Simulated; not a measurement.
Phonons of hypothetical WSi2 (space group Fddd) at Γ, L = (0.5, 0.0, 0.0), Z = (0.5, 0.5, 0.0), Y = (0.5, 0.0, 0.5).

hypothetical WSi2 (space group Fddd)

```
WSi2
1.0
    0.00000     3.93679     4.45742
    2.27841     0.00000     4.45742
    2.27841     3.93679     0.00000
Si W
4 2
Direct
  0.66397   0.33603   0.66397
  0.33603   0.66397   0.33603
  0.58603   0.91397   0.58603
  0.91397   0.58603   0.91397
  0.00000   0.00000   0.00000
  0.25000   0.25000   0.25000
```

The numbers are results of PBEsol (plane waves to 420 eV, PAW, scalar-relativistic), not measurements. Harmonic phonons by density-functional perturbation theory on a 14×14×14 k mesh, in cm⁻¹ and rounded to 5; i marks imaginary ones, q is in fractions of the reciprocal vectors of the cell shown, and the three acoustic modes at Γ are left out. The program warned that its band solver left a few bands short of their tolerance. Spin-orbit coupling is left out, though W is heavy. WSi2 is run without spin polarisation. WSi2 was placed on the given prototype; in this space group it isn't among the measured cells at hand, so it is a hypothetical phase, unless it forms under other conditions; the measured ambient cells at hand have space group No. 139. WSi2 was relaxed with its symmetry unable to fall.

```
q                                                                                          wavenumbers (cm⁻¹)
-------------------  ----------------------------------------------------------------------------------------
Γ                                   160, 170, 180, 185, 230, 250, 265, 300, 335, 345, 355, 365, 375, 385, 405
L = (0.5, 0.0, 0.0)  115, 135, 140, 165, 175, 185, 205, 255, 260, 280, 295, 330, 345, 355, 365, 375, 415, 420
Z = (0.5, 0.5, 0.0)  100 (×2), 115 (×2), 155 (×2), 245 (×2), 285 (×2), 315 (×2), 330 (×2), 395 (×2), 405 (×2)
Y = (0.5, 0.0, 0.5)  125 (×2), 145 (×2), 165 (×2), 195 (×2), 255 (×2), 310 (×2), 365 (×2), 375 (×2), 395 (×2)
```

The structure shows no imaginary mode at these points (lowest 100 cm⁻¹ at Z = (0.5, 0.5, 0.0)); other wave vectors were not tested.

Highest mode: 420 cm⁻¹ at L = (0.5, 0.0, 0.0).
